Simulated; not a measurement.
A starting guess for LiAg:

```xyz
2
Lattice="3.1680 0.0000 0.0000 0.0000 3.1680 0.0000 0.0000 0.0000 3.1680" Properties=species:S:1:pos:R:3 pbc="T T T"
Li     0.0000     0.0000     0.0000
Ag     1.5840     1.5840     1.5840
```

What pressure does PBEsol (plane waves, PAW) find here?

-2.7 GPa.

Cell and atoms are relaxed under the start's symmetry. What changes?

The volume shrinks by 6.2 % and the energy changes by -9 meV/atom; space group Pm-3m. Structure at the end of this first relaxation, on a coarse k-mesh:
```xyz
2
Lattice="3.1014 0.0000 0.0000 0.0000 3.1014 0.0000 0.0000 0.0000 3.1014" Properties=species:S:1:pos:R:3 pbc="T T T"
Li     0.0000     0.0000     0.0000
Ag     1.5507     1.5507     1.5507
```

The workflow started from an entry of the Crystallography Open Database (COD). Its standing as an ambient phase is unchecked. Symmetry was held in the PBEsol relaxation; whether a distortion lowers the energy is not shown. The run is not spin-polarised.

Potentials: the later of the program's two PAW sets.
